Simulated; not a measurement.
The relaxed structure here is a generated cell of AlNi: the first start was made by placing the elements on the sites of a structure type, and the end was not matched to a known phase here, so it may be hypothetical. Known forms of AlNi include space group No. 221.

The end point of a relaxation of AlNi. All values below come from r2SCAN (plane waves to 500 eV, PAW, scalar-relativistic).

```cif
data_Al2Ni2
_chemical_formula_sum 'Al2 Ni2'
_space_group_name_H-M_alt 'P 1'
_space_group_IT_number 1
_cell_length_a 4.09038
_cell_length_b 4.09038
_cell_length_c 4.09038
_cell_angle_alpha 60.000
_cell_angle_beta 60.000
_cell_angle_gamma 60.000
loop_
_space_group_symop_operation_xyz
  'x, y, z'
loop_
_atom_site_label
_atom_site_type_symbol
_atom_site_fract_x
_atom_site_fract_y
_atom_site_fract_z
_atom_site_occupancy
Al1 Al 0.25000 0.25000 0.25000 1
Al2 Al 0.00000 0.00000 0.00000 1
Ni1 Ni 0.50000 0.50000 0.50000 1
Ni2 Ni 0.75000 0.75000 0.75000 1
```

Problem. Find the space group and the Wyckoff positions (tolerance 0.01 Å).

Solution. Space group Fd-3m, origin choice 1 (No. 227); a = b = c = 5.7847 Å, α = β = γ = 90.00°

| atom | site | symmetry | x | y | z |
|---|---|---|---|---|---|
| Al | 8b | -43m | 0.5000 | 0.5000 | 0.5000 |
| Ni | 8a | -43m | 0.0000 | 0.0000 | 0.0000 |

This is the AFLOW prototype AB_cF16_227_a_b (B32, as in NaTl).

Problem. Give the shortest distances between elements (the closest pairs, up to four, under 3.6 Å).

Solution. Ni–Ni 2.50 Å; Al–Ni 2.50 Å; Al–Al 2.50 Å.

| Item | Value |
|---|---|
| Volume per atom | 12.10 Å³ |
| Band gap | no gap (metallic) |
| Density of states at the Fermi level | about 0.43 states/eV/atom (0.05 eV Fermi–Dirac broadening, 14×14×14 k-mesh) |
| Magnetic moment | zero (the starting moments vanished) |

No spin polarisation in the result: the starting moments vanished. A magnetic state may lie lower.

The run could not lower the symmetry of its start; a shaken copy of this end point relaxes with r2SCAN to Imma (No. 74), 0.25 eV/atom lower.
